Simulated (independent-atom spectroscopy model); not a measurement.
**Electron backscattering and penetration of Er₂SiCu₃**

Material: Er₂SiCu₃, density 8.531 g/cm³ (from a DFT-relaxed cell). Monte Carlo simulation with 6000 electron tracks, free-atom Dirac elastic cross sections and the Joy-Luo stopping power; no straggling, secondaries or channelling.

Input settings:

```yaml
task: "sem"
elements: ["Er", "Si", "Cu"]
counts: [2, 1, 3]
density: 8.531   # g/cm^3
beam_energy: [2, 15, 30]   # keV
tilt: 60   # deg
```

Beam tilt 60° from the normal.

```tsv
beam (keV)	backscatter coefficient	mean exit energy / beam energy	depth holding 99 % of tracks (nm)	median deposition depth (nm)	radius holding 90 % of exits (nm)
2	0.54	0.74	32	6.8	19
15	0.58	0.81	620	170	360
30	0.58	0.82	2000	520	1100
```

Run: 1.0 s of CPU time on 1 thread of Intel(R) Xeon(R) Processor @ 2.60GHz (shared host), peak memory 0.87 GiB.
